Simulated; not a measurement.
Input file for the program:

Input:
```yaml
crystal:
  lattice:
    - [1.7797383148, 1.0275323951, 8.2338834335]
    - [-1.7797383148, 1.0275323951, 8.2338834335]
    - [0.0, -2.0550647903, 8.2338834335]
  atoms:
    - { symbol: Tl, position: [0.0, 0.0, 0.0] }
    - { symbol: Tl, position: [0.2208839694, 0.2208839694, 0.2208839694] }
    - { symbol: Tl, position: [0.7791160306, 0.7791160306, 0.7791160306] }
kpoints:
  mp_grid: { grid: [13, 13, 13] }
hamiltonian:
  xc: r2scan
  pseudopotentials: { kind: paw }
scf:
  occupations: { method: gaussian, width: 0.1 }
relax:
  f_tol: 0.01
  max_steps: 60
  cell: { stress_tol: 0.008 }
output: { eigenvalues: true }
```

Output (shortened):

```
basis.fft_grid_basis auto: the FFT boxes are laid along the combinations [[1, 0, -1], [0, 1, -1], [0, 0, 1]] of the cell's own vectors, 3.559, 3.559 and 8.486 …
Pseudopotential: Tl, paw, valence charge 13
Functional definition: r2SCAN
Crystal: 3 atoms, lattice volume = 90.346 Å³
Basis set: ecut = 500 eV, 2305 PW (Γ), FFT grids on a1−a3, a2−a3, a3, exchange–correlation on 108×108×256 points (64 copies of the dense FFT grid, shifted against one another)
Bands: 24, of which v1, the nominal top of the filled ones, is band 20 counted from 1 (19 counted from 0)
Symmetry: 12 space group operations
Space group: R-3m (ITA 166), of the structure as read, at distance tolerance 4.5e-5 Å
k-points: 231 of 2197
SCF 1 converged in 7 iterations: F = -34375.724771 eV  dr2 = 4.92e-8
relax step   1: F+E_penalty+E_count = -34375.72477052 eV  Δ(F+E_penalty+E_count) = +0.000e0 eV  max|allowed force component| = 2.341e-4 eV/Å  Δτ_max = 0.0000 Å  P = +0.044 GPa  Ω = 90.346 Å³  (7 SCF iters, dr2 threshold 1.00e-7 eV, accepted)
Crystal: 3 atoms, lattice volume = 90.447 Å³
SCF 2 converged in 4 iterations: F = -34375.724806 eV  dr2 = 9.58e-9
relax step   2: F+E_penalty+E_count = -34375.72480634 eV  Δ(F+E_penalty+E_count) = -3.582e-5 eV  max|allowed force component| = 8.887e-4 eV/Å  Δτ_max = 0.0000 Å  P = +0.011 GPa  Ω = 90.447 Å³  energy of the carried Pulay correction = -3.126e-6 eV  (4 SCF …
Crystal: 3 atoms, lattice volume = 90.551 Å³
Basis set: ecut = 500 eV, 2303 PW (Γ), FFT grids on a1−a3, a2−a3, a3, exchange–correlation on 108×108×256 points (64 copies of the dense FFT grid, shifted against one another)
SCF 3 converged in 8 iterations: F = -34375.724848 eV  dr2 = 1.05e-9
relax step   3: F+E_penalty+E_count = -34375.72484830 eV  Δ(F+E_penalty+E_count) = -4.196e-5 eV  max|allowed force component| = 2.060e-3 eV/Å  Δτ_max = 0.0013 Å  P = -0.014 GPa  Ω = 90.551 Å³  energy of the carried Pulay correction = -6.542e-6 eV  (8 SCF …
Crystal: 3 atoms, lattice volume = 90.550 Å³
Basis set: ecut = 500 eV, 2315 PW (Γ), FFT grids on a1−a3, a2−a3, a3, exchange–correlation on 108×108×256 points (64 copies of the dense FFT grid, shifted against one another)
SCF 4 converged in 10 iterations: F = -34375.724805 eV  dr2 = 3.48e-12
relax step   4: F+E_penalty+E_count = -34375.72480506 eV  Δ(F+E_penalty+E_count) = +4.324e-5 eV  max|allowed force component| = 1.340e-2 eV/Å  Δτ_max = 0.0040 Å  P = -0.012 GPa  Ω = 90.550 Å³  energy of the carried Pulay correction = -6.827e-6 eV  (10 SCF …
Crystal: 3 atoms, lattice volume = 90.526 Å³
the search or the solves at the SCF's close seem to have found levels that the self-consistency loop had missed (the run counts 1) …
SCF 5 converged in 11 iterations: F = -34375.724858 eV  dr2 = 3.98e-13
relax step   5: F+E_penalty+E_count = -34375.72485847 eV  Δ(F+E_penalty+E_count) = -1.017e-5 eV  max|allowed force component| = 1.934e-4 eV/Å  Δτ_max = 0.0004 Å  P = -0.002 GPa  Ω = 90.526 Å³  energy of the carried Pulay correction = -5.933e-6 eV  (11 SCF iters, accepted)
Crystal: 3 atoms, lattice volume = 90.526 Å³
SCF 6 converged in 4 iterations: F = -34375.724865 eV  dr2 = 5.57e-13
relax step   6: F+E_penalty+E_count = -34375.72486539 eV  Δ(F+E_penalty+E_count) = -6.918e-6 eV  max|allowed force component| = 1.937e-4 eV/Å  Δτ_max = 0.0000 Å  P = -0.002 GPa  Ω = 90.526 Å³  stress off target by 6.07e-3 GPa  SCF on the basis re-selected at …
SCF converged after 4 iterations
Stability not checked: this state was not tested for a lower state beside it, because too few of the mixer's solves of this state at the end of the SCF gave a …
Free energy (F): -34375.724865 eV
Harris-Foulkes:  -34375.724865 eV  (|F-HF|=7.28e-12)
Internal energy: -34375.716842 eV  (E = F + TS)
E sigma→0 (E₀):  -34375.720854 eV
Entropy (-TS):   -0.008023 eV (-2.674 meV/atom)
Fermi energy:    9.672598 eV
--- Per-component energies (eV) ---
  E_band       = -23.934664
  E_kinetic    = 1002.608653
  E_local      = -2731.766553  (includes V_loc(G=0)·N_el)
  E_nonlocal   = 951.890555
  E_hartree    = 1012.554657
  E_xc         = -655.516160
  E_vxc        = -469.724383  (∫ρ·V_xc dr)
  E_paw        = -30575.012339  (= ΣΔE_a)
  E_vpaw       = -838.266685  (= ΣTr[D̂ρ^β])
  E_aug_tail   = 0.000054  (compensation charges beyond the density's cutoff)
  E_vtau       = 36.214371  (kinetic-family band-sum trace: ∫τ·v_τ [+ j·A + Jᵃ·Aᵃ] dr)
  E_ewald      = -3383.594992
  E_core_change = 3.119283  (= ΣΔE_core)
  E_smearing   = -0.008023  (= −TS)
  E_closure    =  0.000000  (closes the sum)
  Σ components = -34375.724865   (vs F -34375.724865, Δ=0.00e0)
--- Forces (eV/Å), atoms counted from 1 ---
  atom   1  Tl     0.00000000     0.00000000     0.00000000
  atom   2  Tl     0.00000000     0.00000000     0.00019373
  atom   3  Tl     0.00000000     0.00000000    -0.00019373
  max |Σ_I F_I| component: 2.31e-18 eV/Å
--- Stress (GPa, compression-positive) ---
        0.000276       0.000000       0.000000
        0.000000       0.000276       0.000000
        0.000000       0.000000      -0.006074
  P = ⅓ Tr σ = -0.0018 GPa (-0.018 kbar)
--- Band table (eV; the first three rows and the last of 231) ---
  k-point 0: bands = ["-2.6122", "-2.5873", "-2.5409", "-2.5409", "-2.4837", "-2.4837", "-2.4583", "-2.4583", "-2.4443", "-2.3502", "-2.3502", "-2.1095", "-2.1095", "-2.1028", "-2.1028", "-0.4674", "2.1067", "2.2890", "10.7330", "10.8531", "17.4249", …
  k-point 1: bands = ["-2.6078", "-2.5795", "-2.5427", "-2.5271", "-2.4995", "-2.4642", "-2.4552", "-2.4436", "-2.4221", "-2.3550", "-2.3513", "-2.1392", "-2.1102", "-2.1072", "-2.1009", "-0.3582", "2.1419", "2.4663", "10.6009", "11.1330", "16.1135", …
  k-point 2: bands = ["-2.6199", "-2.5960", "-2.5257", "-2.5030", "-2.4976", "-2.4540", "-2.4146", "-2.4061", "-2.3998", "-2.3410", "-2.3358", "-2.1877", "-2.1431", "-2.1038", "-2.0940", "-0.0272", "2.3410", "2.8953", "10.5544", "11.5247", "14.0700", …
  k-point 230: bands = ["-2.6574", "-2.5460", "-2.5219", "-2.5079", "-2.5014", "-2.4728", "-2.4703", "-2.4495", "-2.4318", "-2.2963", "-2.2932", "-2.2327", "-2.2225", "-2.0560", "-2.0311", "0.2079", "0.3835", "4.7086", "7.2234", "15.7733", "16.2296", …
--- Relaxed structure (5 steps of the walk, 4 accepted, 1 SCFs on fresh bases) ---
  F+E_penalty+E_count = -34375.72486539 eV   max|allowed force component| = 1.937e-4 eV/Å   (the final SCF, on the basis selected at the relaxed cell)
  cell:  # Å, volume = 90.5258 Å³
    - [1.7839420477045944, 1.0299594214443177, 8.211456991034686]
    - [-1.7839420477045944, 1.0299594214443177, 8.211456991034686]
    - [0.0, -2.0599188429384987, 8.211456991028431]
  atoms:
    - { symbol: Tl, position: [0.0, 0.0, 0.0] }
    - { symbol: Tl, position: [0.22084894116447604, 0.22084894116447604, 0.22084894116447604] }
    - { symbol: Tl, position: [0.7791510588355237, 0.7791510588355237, 0.7791510588355238] }
```

Cost: very roughly 5 core-minutes on shared cores.

The workflow started from a Materials Project entry (that database holds measured and hypothetical structures alike); the Crystallography Open Database copy checked does not list it. It is not the phase usual at ambient conditions (space group No. 194). The cell was relaxed with r²SCAN under the symmetry of its start; whether a distortion lowers the energy is not shown. Spin–orbit coupling is left out wherever it is not named.

Potentials: the later of the program's two PAW sets.

The program is a plane-wave DFT code.
